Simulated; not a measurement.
A run. Input:

Input:
```yaml
crystal:
  lattice:
    - [6.4366961358, 0.0, 0.0]
    - [0.0, 6.1179480601, 0.0]
    - [0.0, 0.0, 6.1820591587]
  atoms:
    - { symbol: Zr, position: [0.0599809906, 0.2798865817, 0.2503386] }
    - { symbol: Zr, position: [0.9400190094, 0.7201134183, 0.7503386] }
    - { symbol: Zr, position: [0.4400190094, 0.2798865817, 0.7503386] }
    - { symbol: Zr, position: [0.5599809906, 0.7201134183, 0.2503386] }
    - { symbol: S, position: [0.3811136027, 0.0839664074, 0.3644935814] }
    - { symbol: S, position: [0.6188863973, 0.9160335926, 0.8644935814] }
    - { symbol: S, position: [0.1188863973, 0.0839664074, 0.8644935814] }
    - { symbol: S, position: [0.8811136027, 0.9160335926, 0.3644935814] }
    - { symbol: S, position: [0.7508401715, 0.4341400027, 0.4981678186] }
    - { symbol: S, position: [0.2491598285, 0.5658599973, 0.9981678186] }
    - { symbol: S, position: [0.7491598285, 0.4341400027, 0.9981678186] }
    - { symbol: S, position: [0.2508401715, 0.5658599973, 0.4981678186] }
kpoints:
  mp_grid: { grid: [5, 5, 5] }
basis: { xc_grid: 2 }
hamiltonian:
  xc: pbe
  pseudopotentials: { paw: { folder: ./paw }, kind: paw }
scf:
  occupations: { method: gaussian, width: 0.01 }
relax:
  f_tol: 0.01
  max_steps: 60
  cell: { stress_tol: 0.008 }
output: { eigenvalues: true }
```

Output (shortened):

```
Pseudopotential: Zr, paw, valence charge 12
Pseudopotential: S, paw, valence charge 6
Functional definition: PBE
Crystal: 12 atoms, lattice volume = 243.446 Å³
Basis set: ecut = 420 eV, 4733 PW (Γ), exchange–correlation on 90×90×90 points (8 copies of the dense FFT grid, shifted against one another)
Bands: 60, of which v1, the nominal top of the filled ones, is band 48 counted from 1 (47 counted from 0)
Symmetry: 4 space group operations
Space group: Pca21 (ITA 29), of the structure as read, at distance tolerance 6.2e-5 Å
k-points: 27 of 125 (time reversal used)
SCF iter   1: F=—  HF=-23970.242461 eV  |F-HF|=—  |Δ(HF+E_count)|=         —  Δρ=3.63e-2  dr2=3.83e0  ethr=3.10e-3  ⟨swp⟩=6.6  Hψ=6940  notcnv=0
preconditioner: auto → Resta (q_TF=auto, 2.336 Å⁻¹)
SCF iter   2: F=—  HF=-23969.635754 eV  |F-HF|=—  |Δ(HF+E_count)|=   6.07e-1  Δρ=2.03e-2  dr2=1.11e0  ethr=3.10e-3  ⟨swp⟩=2.0  Hψ=2009  notcnv=0  defer=178
SCF iter   3: F=—  HF=-23969.489779 eV  |F-HF|=—  |Δ(HF+E_count)|=   1.46e-1  Δρ=6.40e-3  dr2=1.52e-1  ethr=1.16e-3  ⟨swp⟩=2.8  Hψ=2293  notcnv=0  defer=178
SCF iter   4: F=—  HF=-23969.478780 eV  |F-HF|=—  |Δ(HF+E_count)|=   1.10e-2  Δρ=2.07e-3  dr2=1.31e-2  ethr=1.59e-4  ⟨swp⟩=3.0  Hψ=2374  notcnv=0  defer=178
SCF iter   5: F=—  HF=-23969.484478 eV  |F-HF|=—  |Δ(HF+E_count)|=   5.70e-3  Δρ=5.03e-4  dr2=9.76e-4  ethr=1.37e-5  ⟨swp⟩=2.0  Hψ=2439  notcnv=0  defer=178
SCF iter   6: F=—  HF=-23969.484791 eV  |F-HF|=—  |Δ(HF+E_count)|=   3.13e-4  Δρ=1.72e-4  dr2=9.03e-5  ethr=1.02e-6  ⟨swp⟩=2.0  Hψ=2253  notcnv=0  defer=178
SCF iter   7: F=—  HF=-23969.484732 eV  |F-HF|=—  |Δ(HF+E_count)|=   5.93e-5  Δρ=4.00e-5  dr2=5.36e-6  ethr=9.41e-8  ⟨swp⟩=2.0  Hψ=2460  notcnv=0  defer=178
SCF iter   8: F=—  HF=-23969.484734 eV  |F-HF|=—  |Δ(HF+E_count)|=   2.29e-6  Δρ=8.61e-6  dr2=2.35e-7  ethr=5.58e-9  ⟨swp⟩=2.0  Hψ=2345  notcnv=0  defer=178
SCF iter   9: F=-23969.484734 eV  HF=-23969.484734 eV  |F-HF|=6.61e-9  |Δ(HF+E_count)|=   1.36e-7  Δρ=2.86e-6  dr2=2.83e-8  ethr=1.04e-10  ⟨swp⟩=12.7  Hψ=7923  notcnv=0
SCF 1 converged in 9 iterations: F = -23969.484734 eV  dr2 = 2.83e-8
relax step   1: F+E_penalty+E_count = -23969.48473404 eV  Δ(F+E_penalty+E_count) = +0.000e0 eV  max|allowed force component| = 5.553e-3 eV/Å  Δτ_max = 0.0000 Å  P = +0.016 GPa  Ω = 243.446 Å³  (9 SCF iters, dr2 threshold 1.00e-7 eV, accepted)
Crystal: 12 atoms, lattice volume = 243.508 Å³
Basis set: ecut = 420 eV, 4741 PW (Γ), exchange–correlation on 90×90×90 points (8 copies of the dense FFT grid, shifted against one another)
iter 1 solved again at ethr=1.26e-8 eV; its pass at ethr=3.10e-3 eV (dr2=1.21e-5 eV) is discarded
SCF iter   1: F=—  HF=-23969.484850 eV  |F-HF|=—  |Δ(HF+E_count)|=         —  Δρ=8.49e-5  dr2=1.49e-5  ethr=1.26e-8  ⟨swp⟩=3.0  Hψ=6618  notcnv=0
preconditioner: auto → Resta (q_TF=auto, 2.336 Å⁻¹)
SCF iter   2: F=—  HF=-23969.484836 eV  |F-HF|=—  |Δ(HF+E_count)|=   1.48e-5  Δρ=4.36e-5  dr2=3.36e-6  ethr=1.26e-8  ⟨swp⟩=2.2  Hψ=2380  notcnv=0
SCF iter   3: F=—  HF=-23969.484735 eV  |F-HF|=—  |Δ(HF+E_count)|=   1.01e-4  Δρ=8.20e-6  dr2=2.02e-7  ethr=3.50e-9  ⟨swp⟩=2.0  Hψ=2372  notcnv=0
SCF iter   4: F=—  HF=-23969.484735 eV  |F-HF|=—  |Δ(HF+E_count)|=   1.43e-9  Δρ=2.99e-6  dr2=2.69e-8  ethr=2.11e-10  ⟨swp⟩=2.3  Hψ=2646  notcnv=0
SCF iter   5: F=—  HF=-23969.484735 eV  |F-HF|=—  |Δ(HF+E_count)|=   5.65e-9  Δρ=7.28e-7  dr2=2.73e-9  ethr=2.81e-11  ⟨swp⟩=2.0  Hψ=2393  notcnv=0
SCF iter   6: F=-23969.484735 eV  HF=-23969.484735 eV  |F-HF|=8.00e-11  |Δ(HF+E_count)|=  5.38e-10  Δρ=2.55e-7  dr2=1.98e-10  ethr=1.92e-12  ⟨swp⟩=9.7  Hψ=7508  notcnv=0
SCF 2 converged in 6 iterations: F = -23969.484735 eV  dr2 = 1.98e-10
relax step   2: F+E_penalty+E_count = -23969.48473477 eV  Δ(F+E_penalty+E_count) = -7.234e-7 eV  max|allowed force component| = 2.676e-3 eV/Å  Δτ_max = 0.0014 Å  P = -0.012 GPa  Ω = 243.508 Å³  energy of the carried Pulay correction = -4.574e-6 eV  (6 SCF …
Crystal: 12 atoms, lattice volume = 243.482 Å³
iter 1 solved again at ethr=1.70e-9 eV; its pass at ethr=3.10e-3 eV (dr2=1.64e-6 eV) is discarded
SCF iter   1: F=—  HF=-23969.484758 eV  |F-HF|=—  |Δ(HF+E_count)|=         —  Δρ=3.09e-5  dr2=1.54e-6  ethr=1.70e-9  ⟨swp⟩=3.4  Hψ=7125  notcnv=0
preconditioner: auto → Resta (q_TF=auto, 2.336 Å⁻¹)
SCF iter   2: F=—  HF=-23969.484745 eV  |F-HF|=—  |Δ(HF+E_count)|=   1.29e-5  Δρ=1.70e-5  dr2=4.50e-7  ethr=1.60e-9  ⟨swp⟩=1.0  Hψ=1620  notcnv=0
SCF iter   3: F=—  HF=-23969.484745 eV  |F-HF|=—  |Δ(HF+E_count)|=   1.13e-8  Δρ=2.52e-6  dr2=1.89e-8  ethr=4.69e-10  ⟨swp⟩=2.2  Hψ=2386  notcnv=0
SCF iter   4: F=—  HF=-23969.484745 eV  |F-HF|=—  |Δ(HF+E_count)|=  2.84e-10  Δρ=7.66e-7  dr2=2.00e-9  ethr=1.97e-11  ⟨swp⟩=2.7  Hψ=3201  notcnv=0
SCF iter   5: F=-23969.484745 eV  HF=-23969.484745 eV  |F-HF|=1.09e-11  |Δ(HF+E_count)|=  1.82e-10  Δρ=2.01e-7  dr2=1.47e-10  ethr=1.15e-12  ⟨swp⟩=8.9  Hψ=7617  notcnv=0
SCF 3 converged in 5 iterations: F = -23969.484745 eV  dr2 = 1.47e-10
relax step   3: F+E_penalty+E_count = -23969.48474493 eV  Δ(F+E_penalty+E_count) = -1.016e-5 eV  max|allowed force component| = 1.014e-3 eV/Å  Δτ_max = 0.0007 Å  P = -0.001 GPa  Ω = 243.482 Å³  energy of the carried Pulay correction = -2.594e-6 eV  (5 SCF …
Crystal: 12 atoms, lattice volume = 243.482 Å³
iter 1 solved again at ethr=5.62e-7 eV; its pass at ethr=3.10e-3 eV (dr2=5.40e-4 eV) is discarded
SCF iter   1: F=—  HF=-23969.484855 eV  |F-HF|=—  |Δ(HF+E_count)|=         —  Δρ=1.28e-6  dr2=5.47e-9  ethr=5.62e-7  ⟨swp⟩=4.1  Hψ=12526  notcnv=0
preconditioner: auto → Resta (q_TF=auto, 2.336 Å⁻¹)
SCF iter   2: F=—  HF=-23969.484747 eV  |F-HF|=—  |Δ(HF+E_count)|=   1.08e-4  Δρ=7.27e-7  dr2=2.22e-9  ethr=5.70e-12  ⟨swp⟩=4.9  Hψ=4711  notcnv=0
SCF iter   3: F=—  HF=-23969.484747 eV  |F-HF|=—  |Δ(HF+E_count)|=  9.46e-11  Δρ=4.93e-7  dr2=1.01e-9  ethr=2.31e-12  ⟨swp⟩=1.1  Hψ=1622  notcnv=0
SCF iter   4: F=—  HF=-23969.484747 eV  |F-HF|=—  |Δ(HF+E_count)|=  2.55e-10  Δρ=2.20e-7  dr2=1.95e-10  ethr=1.06e-12  ⟨swp⟩=2.1  Hψ=2193  notcnv=0
SCF iter   5: F=—  HF=-23969.484747 eV  |F-HF|=—  |Δ(HF+E_count)|=  1.82e-11  Δρ=8.27e-8  dr2=3.34e-11  ethr=1.00e-12  ⟨swp⟩=1.0  Hψ=1620  notcnv=0
SCF iter   6: F=—  HF=-23969.484747 eV  |F-HF|=—  |Δ(HF+E_count)|=  3.64e-12  Δρ=2.99e-8  dr2=4.41e-12  ethr=1.00e-12  ⟨swp⟩=1.0  Hψ=1620  notcnv=0
SCF iter   7: F=-23969.484747 eV  HF=-23969.484747 eV  |F-HF|=7.28e-12  |Δ(HF+E_count)|=  7.28e-12  Δρ=1.39e-8  dr2=4.75e-13  ethr=1.00e-12  ⟨swp⟩=6.0  Hψ=6494  notcnv=0
SCF 4 converged in 7 iterations: F = -23969.484747 eV  dr2 = 4.75e-13
relax step   4: F+E_penalty+E_count = -23969.48474674 eV  Δ(F+E_penalty+E_count) = -1.817e-6 eV  max|allowed force component| = 1.016e-3 eV/Å  Δτ_max = 0.0000 Å  P = -0.001 GPa  Ω = 243.482 Å³  stress off target by 2.79e-3 GPa  SCF on the basis re-selected at …
basis re-selected at this cell: Δ(F+E_penalty+E_count) = -1.817e-6 eV, ΔP = +0.000 GPa vs the last step
the relaxation is at rest under the 4 symmetry operations that the run kept from its start: a minimum is not shown …
SCF converged after 7 iterations
Stability not checked: this state was not tested for a lower state beside it, because too few of the mixer's solves of this state at the end of the SCF gave a …
Free energy (F): -23969.484747 eV
Harris-Foulkes:  -23969.484747 eV  (|F-HF|=7.28e-12)
Internal energy: -23969.484747 eV  (E = F + TS)
E sigma→0 (E₀):  -23969.484747 eV
Fermi energy:    9.613843 eV
--- Per-component energies (eV) ---
  E_band       = -504.608467
  E_kinetic    = 2109.508859
  E_local      = -3923.455024  (includes V_loc(G=0)·N_el)
  E_nonlocal   = 566.369410
  E_hartree    = 1296.482895
  E_xc         = -1334.705465
  E_vxc        = -1398.818599  (∫ρ·V_xc dr)
  E_paw        = -16721.106482  (= ΣΔE_a)
  E_vpaw       = -451.178806  (= ΣTr[D̂ρ^β])
  E_aug_tail   = -0.000096  (compensation charges beyond the density's cutoff)
  E_ewald      = -5962.578844
  E_smearing   =  0.000000  (= −TS)
  E_closure    =  0.000000  (closes the sum)
  Σ components = -23969.484747   (vs F -23969.484747, Δ=0.00e0)
  [band-id]    e_kinetic+e_local+e_nonlocal+2·e_hartree+e_vxc+e_vpaw+e_augmentation_tail = -504.608466   (vs E_band -504.608467, Δ=1.43e-6)
--- Forces (eV/Å), atoms counted from 1 ---
  atom   1  Zr    -0.00076415    -0.00101625    -0.00095837
  atom   2  Zr     0.00076415     0.00101625    -0.00095837
  atom   3  Zr     0.00076415    -0.00101625    -0.00095837
  atom   4  Zr    -0.00076415     0.00101625    -0.00095837
  atom   5  S      0.00081148     0.00011877     0.00089878
  atom   6  S     -0.00081148    -0.00011877     0.00089878
  atom   7  S     -0.00081148     0.00011877     0.00089878
  atom   8  S      0.00081148    -0.00011877     0.00089878
  atom   9  S     -0.00024085     0.00027934     0.00005958
  atom  10  S      0.00024085    -0.00027934     0.00005958
  atom  11  S      0.00024085     0.00027934     0.00005958
  atom  12  S     -0.00024085    -0.00027934     0.00005958
  max |Σ_I F_I| component: 1.13e-8 eV/Å
--- Stress (GPa, compression-positive) ---
        0.002104       0.000000       0.000000
        0.000000      -0.002793       0.000000
        0.000000       0.000000      -0.002589
  P = ⅓ Tr σ = -0.0011 GPa (-0.011 kbar)
--- Band table (eV; the first three rows and the last of 27) ---
  k-point 0: bands = ["-40.2963", "-40.2923", "-40.2906", "-40.2905", "-18.3802", "-18.3603", "-18.3474", "-18.3420", "-18.3079", "-18.2987", "-18.2953", "-18.2837", "-18.2795", "-18.2752", "-18.2723", "-18.2564", "-4.5252", "-3.2862", "-3.0261", "-2.6856", …
  k-point 1: bands = ["-40.2957", "-40.2922", "-40.2911", "-40.2908", "-18.3737", "-18.3567", "-18.3507", "-18.3461", "-18.3034", "-18.3028", "-18.2934", "-18.2932", "-18.2788", "-18.2752", "-18.2682", "-18.2572", "-4.4140", "-3.2307", "-3.2289", "-2.7311", …
  k-point 2: bands = ["-40.2943", "-40.2925", "-40.2917", "-40.2912", "-18.3585", "-18.3544", "-18.3525", "-18.3509", "-18.3112", "-18.3092", "-18.2961", "-18.2922", "-18.2769", "-18.2755", "-18.2635", "-18.2597", "-4.1029", "-3.6634", "-3.0734", "-2.8765", …
  k-point 26: bands = ["-40.2933", "-40.2928", "-40.2920", "-40.2917", "-18.3653", "-18.3652", "-18.3583", "-18.3550", "-18.3049", "-18.2983", "-18.2936", "-18.2889", "-18.2732", "-18.2681", "-18.2670", "-18.2638", "-3.6045", "-3.3663", "-3.2962", "-3.1456", …
--- Relaxed structure (3 steps of the walk, 3 accepted, 1 SCFs on fresh bases) ---
  F+E_penalty+E_count = -23969.48474674 eV   max|allowed force component| = 1.016e-3 eV/Å   (the final SCF, on the basis selected at the relaxed cell)
  cell:  # Å, volume = 243.4822 Å³
    - [6.437371684639343, 0.0, 0.0]
    - [0.0, 6.118052736966791, 0.0]
    - [0.0, 0.0, 6.182232612064171]
  atoms:
    - { symbol: Zr, position: [0.05989735465968352, 0.2799260169693597, 0.25029385154618655] }
    - { symbol: Zr, position: [0.9401026453403164, 0.7200739830306403, 0.7502938515461863] }
    - { symbol: Zr, position: [0.4401026453403164, 0.2799260169693597, 0.7502938515461863] }
    - { symbol: Zr, position: [0.5598973546596835, 0.7200739830306403, 0.25029385154618655] }
    - { symbol: S, position: [0.38102674979234696, 0.08390992139658604, 0.3645651569087263] }
    - { symbol: S, position: [0.6189732502076529, 0.9160900786034141, 0.8645651569087263] }
    - { symbol: S, position: [0.118973250207653, 0.08390992139658604, 0.8645651569087263] }
    - { symbol: S, position: [0.881026749792347, 0.9160900786034141, 0.3645651569087263] }
    - { symbol: S, position: [0.7508114103354574, 0.4341422375719309, 0.49814099154508706] }
    - { symbol: S, position: [0.24918858966454263, 0.5658577624280692, 0.998140991545087] }
    - { symbol: S, position: [0.7491885896645424, 0.4341422375719309, 0.998140991545087] }
    - { symbol: S, position: [0.25081141033545734, 0.5658577624280692, 0.49814099154508706] }
```

Cost: very roughly 2.2 core-minutes on shared cores.

Space group Pca2_1. The start of the workflow was typed in or built on a structure type; neither database checked (COD, Materials Project) lists it. Its standing as an ambient phase is unchecked. The cell was relaxed with PBE under the symmetry of its start; its stability against distortions is not shown here. The run is not spin-polarised. Spin–orbit coupling is left out wherever it is not named.

Potentials: the earlier of the program's two PAW sets.

The program is a plane-wave DFT code.
